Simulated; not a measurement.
PdCl$_{2}$ (space group Pnnm)

```
CELL_PARAMETERS angstrom
      3.81158     0.00000     0.00000
      0.00000     3.36099     0.00000
     -0.00415     0.00000    11.30923
ATOMIC_POSITIONS crystal
  Pd 0.00000 0.50000 0.00000
  Pd 0.50000 0.00000 0.50000
  Cl 0.37178 0.50000 0.36898
  Cl 0.62822 0.50000 0.63102
  Cl 0.12814 0.00000 0.86900
  Cl 0.87186 0.00000 0.13100
```

The volume is varied about the relaxed value V₀ at fixed cell shape. The atoms relax within the cell's symmetry.

Computed with PBEsol (plane waves to 420 eV, PAW, scalar-relativistic). k mesh 9×10×3 (Γ-centred), Fermi-Dirac smearing 0.05 eV. The energy includes the smearing's −TS. Compression counts positive. With the shape held, the modulus is that of even scaling; a crystal free to change shape is softer. PdCl2 is run without spin polarisation and with no Hubbard U. PdCl2 was relaxed with its symmetry unable to fall. The relaxation of PdCl2 began in P2/m and ended in this group. The zero of ΔE is the relaxed starting cell.

```tsv
V/V₀	ΔE (eV/atom)	P (GPa)
0.900	0.0147	2.15
0.920	0.0091	1.63
0.940	0.0049	1.15
0.960	0.0021	0.69
0.980	0.0005	0.33
1.000	0.0000	0.00
1.020	0.0005	-0.31
1.040	0.0018	-0.61
1.060	0.0041	-0.85
1.080	0.0070	-1.08
1.100	0.0107	-1.30
```

Read from the data:

| Item | Result |
|---|---|
| Pressure at the smallest volume | 2.15 GPa |
| Energy cost of the largest compression | 14.7 meV/atom |
| Energy cost of the largest expansion | 10.7 meV/atom |
| Bulk modulus at fixed cell shape B₀ (third-order Birch-Murnaghan fit) | 16.5 GPa |
| Pressure derivative B₀′ (fit) | 3.9 |
| Equilibrium volume of the fit | 24.14 Å³/atom |
| Pressure for 5 % compression (fit) | 0.9 GPa |

(A scan under strain: stresses follow from slopes of the energy per volume, elastic moduli from its curvatures.)
